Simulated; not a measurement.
Relaxing one composition in several structure types shows which are competitive, which pressure would favour, and how volume and gap change with structure.

FeGe, P6/mmm hP6 serves as the reference. The reference is the lowest phase computed, but not the stable form in nature at low temperature: that is the cubic P2₁3 phase, which r²SCAN wrongly places above the hexagonal one here.

Computed with a plane-wave PAW program. energy: r²SCAN, total energy at 0 K with the change to a 700 eV cutoff added (comparable within one formula alone); volume per atom: r²SCAN, relaxed cell; gap: r²SCAN.

Started from generated or typed cells, with no claim that the phase is known: FeGe, WC type, P-6m2. No claim is made that these are known or stable phases: FeGe, C2/m mS16; FeGe, P6/mmm hP6. Magnetic states: FeGe, P2₁3 cP8 ferromagnetic, the lowest of the collinear orders tried; FeGe, C2/m mS16 ferromagnetic, as set for this run; FeGe, WC type, P-6m2 ferromagnetic, the lowest of the collinear orders tried; FeGe, P6/mmm hP6 ferromagnetic, as set for this run. Real hexagonal FeGe is an antiferromagnet of ferromagnetic layers stacked antiparallel, an order that the reference row doesn't have, so its energy isn't that of the magnetic ground state. Functionals of the SCAN family are commonly reported to give itinerant 3d magnets too large moments and volumes. No gap (0.00) means none at this level, which can close a small real gap. Spin–orbit coupling is left out unless named.

Working rules: ΔE = E − E_ref; ΔV = V − V_ref; temperature scale ΔE/k_B = 11.605 K/meV × ΔE.

| crystal | E (eV/atom) | V (Å³/atom) | gap (eV) | ΔE (meV/atom) | ΔV (Å³/atom) | ΔE/k_B (K) |
|---|---|---|---|---|---|---|
| FeGe, P2₁3 cP8 | −4394.279 | 13.15 | 0.00 | 113.0 | −1.64 | 1300 |
| FeGe, C2/m mS16 | −4394.372 | 14.17 | 0.00 | 13.0 | −0.62 | 150 |
| FeGe, WC type, P-6m2 | −4394.246 | 13.42 | 0.00 | 146.0 | −1.37 | 1700 |
| FeGe, P6/mmm hP6, reference | −4394.392 | 14.79 | 0.00 | 0.0 | 0.00 | 0 |

Task: Check the column «ΔE (meV/atom)» against the rules: one row is wrong, and what depends on it inherits the slip. Find and correct it.

Result: The row of FeGe, C2/m mS16 shows 13.0. From its own inputs, ΔE = 1000 × (−4394.372 − (−4394.392)) = 20.0 meV/atom. Carried on: ΔE/k_B: 11.605 × 20.0 = 230 K. The other rows agree with the rules.

With the correction: In order of ΔE, lowest first: FeGe, P6/mmm hP6 (0.0 ± 5.0), FeGe, C2/m mS16 (20.0 ± 5.0), FeGe, P2₁3 cP8 (113.0 ± 5.0), FeGe, WC type, P-6m2 (146.0 ± 5.0). The ± follows from allowances picked for this note (energy 0.004 eV/atom, 3 meV/atom on the figure itself), carried to first order and added in quadrature, each row's own inputs moving alone; ≈ joins neighbours closer than their two ± added in quadrature.

Vibrational free energy is left out, and phases that were not computed could lie lower. Rows are a sample of the computed phases of this formula. Limits of the draw: a spread of over 30 meV/atom, none over 0.9 eV/atom above the reference, within 8 meV/atom of the lowest or within 3 meV/atom of a neighbour. As a rule kept out of such tables: 4f compounds, cells found unstable in the tests at hand, cells close to a higher symmetry, and runs set to a pressure or over 12 % in volume from the crystal's fullest run.
